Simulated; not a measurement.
**PaGa (CsCl-type structure)**

The computed numbers are results of PBE, scalar-relativistic (collinear spin) in a plane-wave PAW code at 420 eV, 10×10×10 k-mesh, Gaussian smearing of 0.05 eV. The datasets are the program's generated set soft_2.

```xyz
2
Lattice="3.5420 0.0000 0.0000 0.0000 3.5420 0.0000 0.0000 0.0000 3.5420" Properties=species:S:1:pos:R:3 pbc="T T T"
Pa    0.0000    0.0000    0.0000
Ga    1.7710    1.7710    1.7710
```

The structure was built from a prototype; whether the compound forms in it isn't claimed.

Magnetic state: non-magnetic, site spin moments none.

Cell and atoms are those of this level's equilibrium.

The cell has space group Pm-3m (read at 0.01 Å). In it the stress is 0.01, 0.01, 0.01, 0.00, 0.00, 0.00 GPa and the largest force component 0.000 eV/Å. Each change below starts from this cell, without further relaxation. Stress is in GPa, positive in compression, in the order xx, yy, zz, yz, xz, xy; energies are counted from the cell above and are free energies with the smearing's entropy, which match forces and stress in a metal.

Problem. What happens when atom 2 (Ga) is moved by 0.05 Å along y?

Solution. The energy changes by 5.5 meV per cell, and the force on it along the shift is -0.220 eV/Å (−F/u = 4.39 eV/Å²). Stress: 0.10, 0.03, 0.10, 0.00, 0.00, 0.00.
| atom | Fx (eV/Å) | Fy | Fz |
| --- | --- | --- | --- |
| Pa1 | 0.000 | 0.220 | 0.000 |
| Ga2 | 0.000 | -0.220 | 0.000 |
In a harmonic crystal the energy would rise by −½F·u = ½ × 4.39 × 0.05² eV = 5.5 meV, which matches.

Problem. What happens when atom 2 (Ga) is moved by 0.20 Å along x?

Solution. The energy changes by 88.2 meV per cell, and the force on it along the shift is -0.884 eV/Å (−F/u = 4.42 eV/Å²). Stress: 0.13, 1.63, 1.63, 0.00, 0.00, 0.00.
```tsv
atom	Fx (eV/Å)	Fy	Fz
Pa1	0.884	0.000	0.000
Ga2	-0.884	0.000	0.000
```
In a harmonic crystal the energy would rise by −½F·u = ½ × 4.42 × 0.20² eV = 88.4 meV, which matches.

Problem. What stress follows from an engineering strain of 2 % in zz, atoms carried along?

Solution. -2.46, -2.46, -0.59, 0.00, 0.00, 0.00 GPa; the energy changes by 3.1 meV per cell.
The stress across the strain changes more than along it (C12 over C11 with clamped atoms), which a stable cubic crystal can't show: the cell is unstable or the mesh too coarse.
The stress implies an energy change of 1.6 meV, which the run doesn't match: the electronic state changed under the strain or, in a metal, the mesh is too coarse, so no elastic constant can be read from it.

Problem. What stress follows from an engineering strain of -1 % in xx, atoms carried along?

Solution. 0.83, 1.05, 1.05, 0.00, 0.00, 0.00 GPa; the energy changes by 1.1 meV per cell.
The stress across the strain changes more than along it (C12 over C11 with clamped atoms), which a stable cubic crystal can't show: the cell is unstable or the mesh too coarse.
The change of the stress over the strain gives a clamped-atom stiffness of about 82 GPa for this component, a secant value that lies under the elastic constant in tension and over it in compression, by several per cent for each per cent of strain.
In a harmonic crystal the energy would rise by V(½Cε² − σ₀ε), with σ₀ the stress of the unstrained cell, = 1.2 meV, which matches.

Problem. All atoms and the cell are disturbed at random:
```xyz
2
Lattice="3.5555 0.0031 0.0137 0.0031 3.5567 -0.0604 0.0137 -0.0604 3.4958" Properties=species:S:1:pos:R:3 pbc="T T T"
Pa    0.0116   -0.0007   -0.0388
Ga    1.7746    1.7504    1.7633
```
Give the energy change, the stress and the forces.

Solution. 16.3 meV per cell; stress 1.03, 1.19, 0.12, 0.45, -0.22, -0.13 GPa.
| atom | Fx (eV/Å) | Fy | Fz |
| --- | --- | --- | --- |
| Pa1 | -0.118 | 0.055 | 0.343 |
| Ga2 | 0.118 | -0.055 | -0.343 |

No spin–orbit coupling, a notable omission for heavy elements.

Run times: 6 timed runs behind this (inputs of 2 atoms) needed 32 s to 3.8 min of wall time each (median 51 s), on 2 threads (processor not recorded). The program was a development build.
